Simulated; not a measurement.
A run. Input:

Input:
```yaml
crystal:
  lattice:
    - [0.0, 3.1230132321, 3.1230132321]
    - [3.1230132321, 0.0, 3.1230132321]
    - [3.1230132321, 3.1230132321, 0.0]
  atoms:
    - { symbol: Ba, position: [0.0, 0.0, 0.0] }
    - { symbol: F, position: [0.25, 0.25, 0.25] }
    - { symbol: F, position: [0.75, 0.75, 0.75] }
kpoints:
  mp_grid: { grid: [8, 8, 8] }
basis: { xc_grid: 2 }
hamiltonian:
  xc: pbe
  pseudopotentials: { kind: paw }
scf:
  occupations: { method: gaussian, width: 0.01 }
relax:
  f_tol: 0.002
  max_steps: 60
  cell: { stress_tol: 0.008 }
output: { eigenvalues: true }
```

Output (shortened):

```
Pseudopotential: Ba, paw, valence charge 10
Pseudopotential: F, paw, valence charge 7
Functional definition: PBE
Crystal: 3 atoms, lattice volume = 60.919 Å³
Basis set: ecut = 420 eV, 1243 PW (Γ), exchange–correlation on 60×60×60 points (8 copies of the dense FFT grid, shifted against one another)
Bands: 16, of which v1, the nominal top of the filled ones, is band 12 counted from 1 (11 counted from 0)
Symmetry: 48 space group operations
Space group: Fm-3m (ITA 225), of the structure as read, at distance tolerance 3.9e-5 Å
k-points: 29 of 512
SCF iter   1: F=—  HF=-7572.408860 eV  |F-HF|=—  |Δ(HF+E_count)|=         —  Δρ=7.10e-4  dr2=2.96e-4  ethr=1.77e-3  ⟨swp⟩=8.4  Hψ=3316  notcnv=0
preconditioner: auto → none
SCF iter   2: F=—  HF=-7572.409481 eV  |F-HF|=—  |Δ(HF+E_count)|=   6.20e-4  Δρ=1.03e-3  dr2=4.30e-4  ethr=1.23e-6  ⟨swp⟩=2.8  Hψ=1197  notcnv=0
SCF iter   3: F=—  HF=-7572.409429 eV  |F-HF|=—  |Δ(HF+E_count)|=   5.22e-5  Δρ=2.45e-4  dr2=2.64e-5  ethr=1.23e-6  ⟨swp⟩=2.0  Hψ=732  notcnv=0
SCF iter   4: F=—  HF=-7572.409610 eV  |F-HF|=—  |Δ(HF+E_count)|=   1.81e-4  Δρ=1.64e-4  dr2=1.48e-5  ethr=1.10e-7  ⟨swp⟩=2.0  Hψ=926  notcnv=0
SCF iter   5: F=—  HF=-7572.409607 eV  |F-HF|=—  |Δ(HF+E_count)|=   2.70e-6  Δρ=7.26e-5  dr2=2.70e-6  ethr=6.15e-8  ⟨swp⟩=2.3  Hψ=618  notcnv=0
SCF iter   6: F=—  HF=-7572.409606 eV  |F-HF|=—  |Δ(HF+E_count)|=   5.45e-7  Δρ=2.90e-5  dr2=4.65e-7  ethr=1.12e-8  ⟨swp⟩=2.4  Hψ=590  notcnv=0
SCF iter   7: F=-7572.409606 eV  HF=-7572.409606 eV  |F-HF|=2.31e-8  |Δ(HF+E_count)|=   1.21e-7  Δρ=6.79e-6  dr2=2.57e-8  ethr=4.17e-10  ⟨swp⟩=3.0  Hψ=1915  notcnv=0
SCF 1 converged in 7 iterations: F = -7572.409606 eV  dr2 = 2.57e-8
relax step   1: F+E_penalty+E_count = -7572.40960625 eV  Δ(F+E_penalty+E_count) = +0.000e0 eV  max|allowed force component| = 5.782e-18 eV/Å  Δτ_max = 0.0000 Å  P = +0.011 GPa  Ω = 60.919 Å³  (7 SCF iters, dr2 threshold 1.00e-7 eV, accepted)
Crystal: 3 atoms, lattice volume = 60.945 Å³
iter 1 solved again at ethr=2.96e-9 eV; its pass at ethr=3.10e-3 eV (dr2=7.10e-7 eV) is discarded
SCF iter   1: F=—  HF=-7572.409447 eV  |F-HF|=—  |Δ(HF+E_count)|=         —  Δρ=3.07e-5  dr2=8.00e-7  ethr=2.96e-9  ⟨swp⟩=2.0  Hψ=3328  notcnv=0
preconditioner: auto → none
SCF iter   2: F=—  HF=-7572.409544 eV  |F-HF|=—  |Δ(HF+E_count)|=   9.68e-5  Δρ=2.60e-5  dr2=2.01e-7  ethr=2.96e-9  ⟨swp⟩=2.0  Hψ=812  notcnv=0
SCF iter   3: F=—  HF=-7572.409544 eV  |F-HF|=—  |Δ(HF+E_count)|=   3.10e-8  Δρ=6.54e-6  dr2=2.88e-8  ethr=8.36e-10  ⟨swp⟩=2.2  Hψ=729  notcnv=0
SCF iter   4: F=—  HF=-7572.409544 eV  |F-HF|=—  |Δ(HF+E_count)|=   4.60e-9  Δρ=2.10e-6  dr2=1.94e-9  ethr=1.20e-10  ⟨swp⟩=2.8  Hψ=760  notcnv=0
SCF iter   5: F=-7572.409544 eV  HF=-7572.409544 eV  |F-HF|=5.91e-11  |Δ(HF+E_count)|=   1.04e-9  Δρ=2.98e-7  dr2=4.42e-11  ethr=1.31e-12  ⟨swp⟩=4.0  Hψ=1624  notcnv=0
SCF 2 converged in 5 iterations: F = -7572.409544 eV  dr2 = 4.42e-11
relax step   2: F+E_penalty+E_count = -7572.40954417 eV  Δ(F+E_penalty+E_count) = +6.208e-5 eV  max|allowed force component| = 5.281e-17 eV/Å  Δτ_max = 0.0000 Å  P = -0.014 GPa  Ω = 60.945 Å³  energy of the carried Pulay correction = -6.191e-5 eV  (5 SCF …
Crystal: 3 atoms, lattice volume = 60.930 Å³
iter 1 solved again at ethr=1.01e-9 eV; its pass at ethr=3.10e-3 eV (dr2=2.43e-7 eV) is discarded
SCF iter   1: F=—  HF=-7572.409482 eV  |F-HF|=—  |Δ(HF+E_count)|=         —  Δρ=1.88e-5  dr2=2.83e-7  ethr=1.01e-9  ⟨swp⟩=2.0  Hψ=3332  notcnv=0
preconditioner: auto → none
SCF iter   2: F=—  HF=-7572.409579 eV  |F-HF|=—  |Δ(HF+E_count)|=   9.69e-5  Δρ=2.13e-5  dr2=1.48e-7  ethr=1.01e-9  ⟨swp⟩=2.0  Hψ=812  notcnv=0
SCF iter   3: F=—  HF=-7572.409579 eV  |F-HF|=—  |Δ(HF+E_count)|=   3.46e-8  Δρ=4.57e-6  dr2=8.20e-9  ethr=6.16e-10  ⟨swp⟩=2.0  Hψ=637  notcnv=0
SCF iter   4: F=—  HF=-7572.409579 eV  |F-HF|=—  |Δ(HF+E_count)|=   3.23e-9  Δρ=1.13e-6  dr2=6.34e-10  ethr=3.42e-11  ⟨swp⟩=2.7  Hψ=782  notcnv=0
SCF iter   5: F=—  HF=-7572.409579 eV  |F-HF|=—  |Δ(HF+E_count)|=  1.13e-10  Δρ=1.44e-7  dr2=1.30e-11  ethr=2.64e-12  ⟨swp⟩=2.0  Hψ=637  notcnv=0
SCF iter   6: F=-7572.409579 eV  HF=-7572.409579 eV  |F-HF|=0.00e0  |Δ(HF+E_count)|=  3.64e-12  Δρ=2.35e-8  dr2=1.69e-13  ethr=1.00e-12  ⟨swp⟩=4.0  Hψ=2218  notcnv=0
SCF 3 converged in 6 iterations: F = -7572.409579 eV  dr2 = 1.69e-13
relax step   3: F+E_penalty+E_count = -7572.40957889 eV  Δ(F+E_penalty+E_count) = +2.736e-5 eV  max|allowed force component| = 3.007e-17 eV/Å  Δτ_max = 0.0000 Å  P = +0.000 GPa  Ω = 60.930 Å³  energy of the carried Pulay correction = -2.780e-5 eV  (6 SCF iters, accepted)
Crystal: 3 atoms, lattice volume = 60.930 Å³
iter 1 solved again at ethr=8.99e-7 eV; its pass at ethr=3.10e-3 eV (dr2=2.16e-4 eV) is discarded
SCF iter   1: F=—  HF=-7572.409485 eV  |F-HF|=—  |Δ(HF+E_count)|=         —  Δρ=3.45e-6  dr2=2.13e-9  ethr=8.99e-7  ⟨swp⟩=2.6  Hψ=4401  notcnv=0
preconditioner: auto → none
SCF iter   2: F=—  HF=-7572.409579 eV  |F-HF|=—  |Δ(HF+E_count)|=   9.43e-5  Δρ=2.51e-6  dr2=2.02e-9  ethr=8.89e-12  ⟨swp⟩=3.7  Hψ=1243  notcnv=0
SCF iter   3: F=—  HF=-7572.409579 eV  |F-HF|=—  |Δ(HF+E_count)|=  5.69e-10  Δρ=1.15e-6  dr2=2.50e-10  ethr=8.41e-12  ⟨swp⟩=2.0  Hψ=633  notcnv=0
SCF iter   4: F=—  HF=-7572.409579 eV  |F-HF|=—  |Δ(HF+E_count)|=  4.23e-10  Δρ=8.40e-7  dr2=1.27e-10  ethr=1.04e-12  ⟨swp⟩=1.0  Hψ=464  notcnv=0
SCF iter   5: F=—  HF=-7572.409579 eV  |F-HF|=—  |Δ(HF+E_count)|=  2.91e-10  Δρ=5.60e-7  dr2=5.55e-11  ethr=5.31e-13 (applied; sched 1.00e-12)  ⟨swp⟩=2.0  Hψ=697  notcnv=0
SCF iter   6: F=—  HF=-7572.409579 eV  |F-HF|=—  |Δ(HF+E_count)|=  1.00e-10  Δρ=4.32e-7  dr2=3.36e-11  ethr=2.31e-13 (applied; sched 1.00e-12)  ⟨swp⟩=1.0  Hψ=464  notcnv=0
SCF iter   7: F=—  HF=-7572.409579 eV  |F-HF|=—  |Δ(HF+E_count)|=  9.19e-11  Δρ=2.59e-7  dr2=1.20e-11  ethr=1.40e-13 (applied; sched 1.00e-12)  ⟨swp⟩=2.0  Hψ=812  notcnv=0
SCF iter   8: F=—  HF=-7572.409579 eV  |F-HF|=—  |Δ(HF+E_count)|=  3.64e-11  Δρ=1.45e-7  dr2=3.76e-12  ethr=5.01e-14 (applied; sched 1.00e-12)  ⟨swp⟩=2.9  Hψ=870  notcnv=0
SCF iter   9: F=-7572.409579 eV  HF=-7572.409579 eV  |F-HF|=5.46e-12  |Δ(HF+E_count)|=  1.27e-11  Δρ=5.76e-8  dr2=5.94e-13  ethr=1.00e-12  ⟨swp⟩=3.2  Hψ=2094  notcnv=0
SCF 4 converged in 9 iterations: F = -7572.409579 eV  dr2 = 5.94e-13
relax step   4: F+E_penalty+E_count = -7572.40957889 eV  Δ(F+E_penalty+E_count) = -1.819e-12 eV  max|allowed force component| = 2.776e-17 eV/Å  Δτ_max = 0.0000 Å  P = +0.001 GPa  Ω = 60.930 Å³  stress off target by 1.01e-3 GPa  SCF on the basis re-selected at …
basis re-selected at this cell: Δ(F+E_penalty+E_count) = -1.819e-12 eV, ΔP = +0.001 GPa vs the last step
the relaxation is at rest under the 48 symmetry operations that the run kept from its start: a minimum is not shown …
SCF converged after 9 iterations
Stability not checked: this state was not tested for a lower state beside it, because too few of the mixer's solves of this state at the end of the SCF gave a …
Free energy (F): -7572.409579 eV
Harris-Foulkes:  -7572.409579 eV  (|F-HF|=5.46e-12)
Internal energy: -7572.409579 eV  (E = F + TS)
E sigma→0 (E₀):  -7572.409579 eV
Fermi energy:    6.291280 eV
--- Per-component energies (eV) ---
  E_band       = -106.687544
  E_kinetic    = 583.074894
  E_local      = -1565.705247  (includes V_loc(G=0)·N_el)
  E_nonlocal   = 203.428513
  E_hartree    = 591.467573
  E_xc         = -329.904851
  E_vxc        = -342.930105  (∫ρ·V_xc dr)
  E_paw        = -5626.504757  (= ΣΔE_a)
  E_vpaw       = -167.494852  (= ΣTr[D̂ρ^β])
  E_aug_tail   = 0.004121  (compensation charges beyond the density's cutoff)
  E_ewald      = -1428.269825
  E_smearing   =  0.000000  (= −TS)
  E_closure    = 0.000000  (closes the sum)
  Σ components = -7572.409579   (vs F -7572.409579, Δ=0.00e0)
  [band-id]    e_kinetic+e_local+e_nonlocal+2·e_hartree+e_vxc+e_vpaw+e_augmentation_tail = -106.687529   (vs E_band -106.687544, Δ=1.47e-5)
--- Forces (eV/Å), atoms counted from 1 ---
  atom   1  Ba     0.00000000     0.00000000     0.00000000
  atom   2  F      0.00000000     0.00000000     0.00000000
  atom   3  F      0.00000000     0.00000000     0.00000000
  max |Σ_I F_I| component: 3.24e-17 eV/Å
--- Stress (GPa, compression-positive) ---
        0.001011       0.000000       0.000000
        0.000000       0.001011       0.000000
        0.000000       0.000000       0.001011
  P = ⅓ Tr σ = 0.0010 GPa (0.010 kbar)
--- Band table (eV; the first three rows and the last of 29) ---
  k-point 0: bands = ["-20.1151", "-15.9702", "-15.9336", "-4.9815", "-4.9815", "-4.9815", "1.5171", "1.5171", "1.5171", "2.8423", "2.8423", "2.8423", "9.6565", "12.1104", "12.1104", "14.2048"]
  k-point 1: bands = ["-20.0888", "-15.9844", "-15.9660", "-5.0082", "-5.0039", "-5.0039", "1.5794", "1.5794", "1.6688", "2.7407", "2.8227", "2.8227", "10.0015", "12.0920", "12.0920", "14.0048"]
  k-point 2: bands = ["-20.0231", "-16.0606", "-16.0047", "-5.0666", "-5.0565", "-5.0565", "1.7242", "1.7242", "2.0355", "2.5321", "2.7821", "2.7821", "10.7952", "12.0712", "12.0712", "13.5614"]
  k-point 28: bands = ["-19.8577", "-16.1728", "-16.1728", "-5.3574", "-5.0909", "-5.0909", "1.7598", "2.3265", "2.5875", "2.5875", "2.6534", "2.7385", "10.4602", "12.6642", "12.7362", "12.7362"]
--- Relaxed structure (3 steps of the walk, 2 accepted, 1 SCFs on fresh bases) ---
  F+E_penalty+E_count = -7572.40957889 eV   max|allowed force component| = 2.776e-17 eV/Å   (the final SCF, on the basis selected at the relaxed cell)
  cell:  # Å, volume = 60.9304 Å³
    - [0.0, 3.1232117368293286, 3.1232117368293286]
    - [3.1232117368293286, 0.0, 3.1232117368293286]
    - [3.1232117368293286, 3.1232117368293286, 0.0]
  atoms:
    - { symbol: Ba, position: [0.0, 0.0, 0.0] }
    - { symbol: F, position: [0.25, 0.25, 0.25] }
    - { symbol: F, position: [0.7500000000000001, 0.7500000000000001, 0.7500000000000001] }
```

Cost: about 5 core-seconds (a rough figure) on shared cores.

The PBE relaxation kept the symmetry of its start. Spin–orbit coupling is left out wherever it is not named.

Potentials: the later of the program's two PAW sets.

The program is a plane-wave DFT code.
